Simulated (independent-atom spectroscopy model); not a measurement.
Calculated thin-foil intensities (RBEB ionisation, xraylib yields and rates) for an ideal detector. Only a fixed set of main lines is modelled (Kα, Kβ; from Sc Lℓ, Lη, Lα, Lβ1-4,6,15, Lγ1-3; from Gd Mα and Mβ, which are rough), and Siegbahn partners within 80 eV are merged at their weighted mean. Lines under 0.5 % are left out. Conditions: 60 keV beam, spectrum up to 40 keV.

Question: Which composition gives this spectrum?

```csv
energy (keV),relative intensity
1.487,100.0
1.554,1.3
2.253,2.3
2.382,0.68
2.558,61.9
2.683,22.3
2.755,5.1
2.836,3.4
2.965,1.3
3.181,0.85
19.150,4.5
19.279,8.5
21.649,2.2
```

In this model the signal per atom, relative to the largest, is 0.808 for the peak at 1.487, 1.00 for the peak at 2.558.

A. Al₂Ru₃
B. Al₃Ru₂
C. Al₂Ru
D. Al₆Ru

Answer: C. Assignments: 1.487 Al Kα1,2, 1.554 Al Kβ1,3, 2.253 Ru Lℓ, 2.382 Ru Lη, 2.558 Ru Lα1,2, 2.683 Ru Lβ1, 2.755 Ru Lβ3,4, 2.836 Ru Lβ2,15, 2.965 Ru Lγ1, 3.181 Ru Lγ2,3, 19.150 Ru Kα2, 19.279 Ru Kα1, 21.649 Ru Kβ1,3. Intensity over signal per atom gives Al 100.0/0.808 ≈ 120, Ru 61.9/1.00 ≈ 62, in the ratio 2 : 1.
